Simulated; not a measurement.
TeO₂:
Space group P2₁2₁2₁ (No. 19); a = 4.295 Å, b = 4.940 Å, c = 8.565 Å, α = 90.00°, β = 90.00°, γ = 90.00°

| atom | site | symmetry | x | y | z |
|---|---|---|---|---|---|
| Te | 4a | 1 | 0.3628 | 0.0283 | 0.6016 |
| O | 4a | 1 | 0.2780 | 0.3595 | 0.4599 |
| O | 4a | 1 | 0.1806 | 0.7710 | 0.2853 |

Relaxed at zero pressure with PBEsol in a plane-wave PAW code.

The volume is raised by 9 % and shape and atoms relax at that volume. What pressure results, and how do the axes share the change?

-1.5 GPa; a 3.1 %, b 2.7 %, c 3.0 %; the energy rises by 7 meV/atom.

Give the new structure.


Space group P2₁2₁2₁ (No. 19); a = 4.430 Å, b = 5.071 Å, c = 8.818 Å, α = β = γ = 90.00°

| atom | site | symmetry | x | y | z |
|---|---|---|---|---|---|
| Te | 4a | 1 | 0.3834 | 0.0433 | 0.6038 |
| O | 4a | 1 | 0.2843 | 0.3570 | 0.4585 |
| O | 4a | 1 | 0.1633 | 0.7517 | 0.2784 |

The phase is kept; no other phase was compared at this pressure.

Space group P2_12_12_1. The workflow started from a Materials Project entry (that database holds measured and hypothetical structures alike); the Crystallography Open Database files this formula in space group No. 19, but the cells were not matched. Whether it is the stable phase at ambient conditions was not checked. The PBEsol relaxation kept the symmetry of its start; whether a distortion lowers the energy is not shown. Scalar-relativistic: spin–orbit coupling is off unless named, which matters more the heavier the elements.

Potentials: the earlier of the program's two PAW sets. The files were generated under PBE; for other functionals the program regenerates the frozen cores, and for LDA and PBEsol the local potential too.
